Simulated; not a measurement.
SiS₂:
```cif
data_S8Si4
_chemical_formula_sum 'S8 Si4'
_space_group_name_H-M_alt 'Ibam'
_space_group_IT_number 72
_space_group_name_Hall '-I 2 2c'
_cell_length_a 5.54215
_cell_length_b 9.64764
_cell_length_c 5.52287
_cell_angle_alpha 90.000
_cell_angle_beta 90.000
_cell_angle_gamma 90.000
loop_
_space_group_symop_operation_xyz
  'x, y, z'
  '-x, -y, -z'
  '-x, -y, z'
  'x, y, -z'
  'x, -y, -z+1/2'
  '-x, y, z+1/2'
  '-x, y, -z+1/2'
  'x, -y, z+1/2'
  'x+1/2, y+1/2, z+1/2'
  '-x+1/2, -y+1/2, -z+1/2'
  '-x+1/2, -y+1/2, z+1/2'
  'x+1/2, y+1/2, -z+1/2'
  'x+1/2, -y+1/2, -z'
  '-x+1/2, y+1/2, z'
  '-x+1/2, y+1/2, -z'
  'x+1/2, -y+1/2, z'
loop_
_atom_site_label
_atom_site_type_symbol
_atom_site_symmetry_multiplicity
_atom_site_Wyckoff_symbol
_atom_site_fract_x
_atom_site_fract_y
_atom_site_fract_z
_atom_site_occupancy
S1 S 8 j 0.20984 0.11743 0.00000 1
Si1 Si 4 a 0.00000 0.00000 0.25000 1
```
(The calculation used a cell of 6 atoms; values per cell refer to that cell.)

This is the r²SCAN+D4-relaxed structure.

Problem. All from r²SCAN+D4 in a plane-wave PAW code, unless another level is named. Estimate the smallest direct gap on the standard path.

Solution. 3.51 eV.

Problem. Give the hole effective mass.

Solution. 1.1, 1.3, 4.0 mₑ (principal values).

Problem. Give the formation energy from the elements (no fitted shifts).

Solution. -755 meV/atom.

Problem. Next, the band gap?

Solution. 3.16 eV (indirect).

Problem. Predict the electron effective mass.

Solution. 0.71, 0.98, 0.98 mₑ (principal values).

Problem. What about the weight of the valence-edge state by species (Voronoi cells)?

Solution. S 97 %, Si 3 %.

The r²SCAN+D4 relaxation kept the symmetry of its start. The references are the lowest solids computed at this level, not always the standard phases.

Potentials: the later of the program's two PAW sets.
